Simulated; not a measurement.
Input file for the program:

Input:
```yaml
crystal:
  lattice:
    - [4.2451306027, 0.0, 0.0]
    - [-2.1225653014, 3.7135262064, 0.0]
    - [0.0, 0.0, 55.0]
  periodic: [true, true, false]
  atoms:
    - { symbol: Ge, position: [0.6666666667, 0.3333333333, 0.46842509] }
    - { symbol: Sb, position: [0.0, 0.0, 0.4005398555] }
    - { symbol: Te, position: [0.0, 0.0, 0.5] }
    - { symbol: Te, position: [0.3333333333, 0.6666666667, 0.4376097322] }
    - { symbol: Te, position: [0.6666666667, 0.3333333333, 0.3695669126] }
    - { symbol: Ge, position: [0.3333333333, 0.6666666667, 0.53157491] }
    - { symbol: Sb, position: [0.0, 0.0, 0.5994601445] }
    - { symbol: Te, position: [0.6666666667, 0.3333333333, 0.5623902678] }
    - { symbol: Te, position: [0.3333333333, 0.6666666667, 0.6304330874] }
kpoints:
  mp_grid: { grid: [12, 12, 1] }
basis: { xc_grid: 2 }
hamiltonian:
  xc: pbe
  pseudopotentials: { kind: paw }
scf:
  occupations: { method: gaussian, width: 0.005 }
relax:
  f_tol: 0.005
  max_steps: 150
output:
  eigenvalues: true
  stress: true
  write_potential: true
  volumetric_format: []
```

Output (shortened):

```
WARN output.stress: scf.convergence.dr2_threshold = 2.5e-8 eV (the default of a walk held to its f_tol) is looser than the 9e-10 eV advised for a printed …
Relaxation: its limit of steps is 150 (relax.max_steps)
Pseudopotentials: kind: paw
Pseudopotential: Ge, paw, valence charge 14
Pseudopotential: Sb, paw, valence charge 15
Pseudopotential: Te, paw, valence charge 16
Functional definition: PBE
Crystal: 9 atoms, lattice volume = 867.042 Å³
Basis set: ecut = 420 eV, 16873 PW (Γ), exchange–correlation on 60×60×750 points (8 copies of the dense FFT grid, shifted against one another)
Bands: 83, of which v1, the nominal top of the filled ones, is band 69 counted from 1 (68 counted from 0)
Symmetry: 4 space group operations
Space group: C2/m (ITA 12), of the structure as read, at distance tolerance 9.5e-5 Å
k-points: 43 of 144
Initial wavefunctions: pseudopotential atomic-orbital guess
Eigensolver: davidson
Functional: x = pbe(κ = 0.804, μ = 0.2195149727645171), c = pbe(β = 0.06672455060314922)
all-band conjugate gradients solve this SCF's bands
SCF 1 converged in 10 iterations: F = -56459.651371 eV  dr2 = 4.56e-8
relax step   1: F+E_penalty+E_count = -56459.65137061 eV  Δ(F+E_penalty+E_count) = +0.000e0 eV  max|allowed force component| = 6.275e-2 eV/Å  Δτ_max = 0.0000 Å  (10 SCF iters, dr2 threshold 6.25e-7 eV, accepted)
density extrapolation: transplant  |δρ|_rms = 7.073e-3 e/Å³  SAD shift = 9.132e-2 e/Å³
Crystal: 9 atoms, lattice volume = 867.042 Å³
Initial density: handed on by an earlier stage of this run
Initial wavefunctions: those handed on with the density
SCF 2 converged in 8 iterations: F = -56459.651877 eV  dr2 = 2.88e-8
relax step   2: F+E_penalty+E_count = -56459.65187654 eV  Δ(F+E_penalty+E_count) = -5.059e-4 eV  max|allowed force component| = 6.934e-2 eV/Å  Δτ_max = 0.0772 Å  (8 SCF iters, dr2 threshold 2.46e-7 eV, accepted)
density extrapolation: transplant  |δρ|_rms = 7.057e-3 e/Å³  SAD shift = 3.852e-2 e/Å³
Crystal: 9 atoms, lattice volume = 867.042 Å³
SCF 3 converged in 7 iterations: F = -56459.653566 eV  dr2 = 4.76e-8
relax step   3: F+E_penalty+E_count = -56459.65356581 eV  Δ(F+E_penalty+E_count) = -1.689e-3 eV  max|allowed force component| = 2.147e-3 eV/Å  Δτ_max = 0.0340 Å  (7 SCF iters, dr2 threshold 3.01e-7 eV, accepted)
Crystal: 9 atoms, lattice volume = 867.042 Å³
SCF 4 converged in 2 iterations: F = -56459.653566 eV  dr2 = 2.20e-8
relax step   4: F+E_penalty+E_count = -56459.65356582 eV  Δ(F+E_penalty+E_count) = -1.038e-8 eV  max|allowed force component| = 2.143e-3 eV/Å  Δτ_max = 0.0000 Å  (2 SCF iters, accepted)
WARN: The output density's exchange-correlation potential varies sharply where the density is thin …
SCF converged after 2 iterations
Stability not checked: this state was not tested for a lower state beside it, because too few of the mixer's solves of this state at the end of the SCF gave a …
Free energy (F): -56459.653566 eV
Harris-Foulkes:  -56459.653566 eV  (|F-HF|=1.53e-8)
Internal energy: -56459.653566 eV  (E = F + TS)
E sigma→0 (E₀):  -56459.653566 eV
Fermi energy:    -4.407042 eV
--- Per-component energies (eV) ---
  E_band       = -3810.396357
  E_kinetic    = 1530.169285
  E_local      = -923161.067348  (includes V_loc(G=0)·N_el)
  E_nonlocal   = -1.977350
  E_hartree    = 461075.147537
  E_xc         = -1047.082959
  E_vxc        = -838.441098  (∫ρ·V_xc dr)
  E_paw        = -36488.446081  (= ΣΔE_a)
  E_vpaw       = -3489.441609  (= ΣTr[D̂ρ^β])
  E_aug_tail   = -0.000330  (compensation charges beyond the density's cutoff)
  E_ewald      = 441633.603679
  E_smearing   =  0.000000  (= −TS)
  E_closure    =  0.000000  (closes the sum)
  Σ components = -56459.653566   (vs F -56459.653566, Δ=0.00e0)
--- Forces (eV/Å), atoms counted from 1 ---
  atom   1  Ge     0.00000000     0.00038705     0.00073162
  atom   2  Sb     0.00000000     0.00214263    -0.00076992
  atom   3  Te     0.00000000     0.00000000     0.00000000
  atom   4  Te     0.00000000     0.00060914    -0.00109694
  atom   5  Te     0.00000000    -0.00134116     0.00194165
  atom   6  Ge     0.00000000    -0.00038705    -0.00073162
  atom   7  Sb     0.00000000    -0.00214263     0.00076992
  atom   8  Te     0.00000000    -0.00060914     0.00109694
  atom   9  Te     0.00000000     0.00134116    -0.00194165
  max |Σ_I F_I| component: 0.0 eV/Å
--- 2D stress c σ (N/m, compression-positive) ---
        1.170713       0.000000       0.000000
        0.000000       0.223777       0.000000
        0.000000       0.000000       0.000000
  P = ½ c Tr σ = 0.6972 N/m
  The stress holds the Pulay correction. Without it, at fixed plane waves: P = 0.6515 N/m
  The stress includes an estimate of the error left by incomplete SCF convergence (largest component -0.0001 N/m; it does not cover the PAW one-centre terms).
--- Band table (eV; the first three rows and the last of 43) ---
  k-point 0: bands = ["-41.4324", "-41.4324", "-41.4321", "-41.4321", "-41.4143", "-41.4143", "-41.4129", "-41.4129", "-41.4062", "-41.4062", "-41.2689", "-41.2689", "-41.2643", "-41.2643", "-41.2625", "-41.2625", "-41.2432", "-41.2432", "-41.2431", …
  k-point 1: bands = ["-41.4323", "-41.4323", "-41.4321", "-41.4321", "-41.4144", "-41.4144", "-41.4129", "-41.4129", "-41.4061", "-41.4061", "-41.2688", "-41.2688", "-41.2644", "-41.2644", "-41.2625", "-41.2625", "-41.2432", "-41.2432", "-41.2429", …
  k-point 2: bands = ["-41.4321", "-41.4321", "-41.4320", "-41.4320", "-41.4145", "-41.4144", "-41.4129", "-41.4129", "-41.4060", "-41.4060", "-41.2687", "-41.2687", "-41.2645", "-41.2645", "-41.2625", "-41.2625", "-41.2432", "-41.2432", "-41.2426", …
  k-point 42: bands = ["-41.4319", "-41.4319", "-41.4307", "-41.4307", "-41.4145", "-41.4145", "-41.4133", "-41.4133", "-41.4053", "-41.4053", "-41.2681", "-41.2681", "-41.2646", "-41.2646", "-41.2630", "-41.2630", "-41.2426", "-41.2426", "-41.2417", …
  ° read free of the cell's end (the report's vacuum.weakly_bound_levels)
  band table: 83 of 83 bands, residual norms ≤ 1.0e-3 eV
--- Relaxed structure (4 steps of the walk, 4 accepted, 0 SCFs on fresh bases) ---
  F+E_penalty+E_count = -56459.65356582 eV   max|allowed force component| = 2.143e-3 eV/Å
  cell:  # Å, volume = 867.0422 Å³
    - [4.2451306027, 2.857888526195482e-11, 0.0]
    - [-2.122565301375, 3.7135262063857106, 0.0]
    - [0.0, 0.0, 55.0]
  atoms:
    - { symbol: Ge, position: [0.667585312906579, 0.3351706258131578, 0.4683064272762644] }
    - { symbol: Sb, position: [0.003314558043479095, 0.00662911608695819, 0.4001376209659743] }
    - { symbol: Te, position: [-1.297601270138287e-19, -2.5952025402988397e-19, 0.5] }
    - { symbol: Te, position: [0.33505599028818706, 0.6701119805763741, 0.43737576139966605] }
    - { symbol: Te, position: [0.670828147136846, 0.3416562942736918, 0.3689905895355763] }
    - { symbol: Ge, position: [0.332414687093421, 0.664829374186842, 0.5316935727237355] }
    - { symbol: Sb, position: [-0.003314558043479095, -0.00662911608695819, 0.5998623790340257] }
    - { symbol: Te, position: [0.6649440097118129, 0.3298880194236258, 0.562624238600334] }
    - { symbol: Te, position: [0.329171852863154, 0.6583437057263081, 0.6310094104644238] }
```

Cost: very roughly 13 core-minutes on shared cores.

This run is a variant of the relaxed cell: strain -1 % along x, +0 % along y, atoms relaxed.

The layer was cut from a bulk crystal of Ge2Sb2Te5 (Materials Project mp-1224375); whether it exists free-standing was not checked. The strained cell keeps its size and symmetry.

Potentials: the later of the program's two PAW sets.

The program is a plane-wave DFT code.
